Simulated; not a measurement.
A starting guess for TiC:

```xyz
2
Lattice="2.8362 0.0000 0.0000 0.0000 2.8362 0.0000 0.0000 0.0000 2.8362" Properties=species:S:1:pos:R:3 pbc="T T T"
Ti     0.0000     0.0000     0.0000
C      1.4181     1.4181     1.4181
```

Question: What pressure does the unnamed program at the PBE level (PAW) find here?

Answer: -22.7 GPa.

Question: Cell and atoms are relaxed under the start's symmetry. What changes?

Answer: The volume shrinks by 12.7 % and the energy changes by -115 meV/atom; space group Pm-3m. Structure at the end of this first relaxation, on a coarse k-mesh:
```xyz
2
Lattice="2.7102 0.0000 0.0000 0.0000 2.7102 0.0000 0.0000 0.0000 2.7102" Properties=species:S:1:pos:R:3 pbc="T T T"
Ti     0.0000     0.0000     0.0000
C      1.3551     1.3551     1.3551
```

A made-up cell: these elements were put on the sites of a structure type; neither database checked (COD, Materials Project) lists it. It is not the phase usual at ambient conditions (space group No. 225). The cell was relaxed with PBE under the symmetry of its start; whether a distortion lowers the energy is not shown. No spin polarisation was allowed.

Potentials: the earlier of the program's two PAW sets.
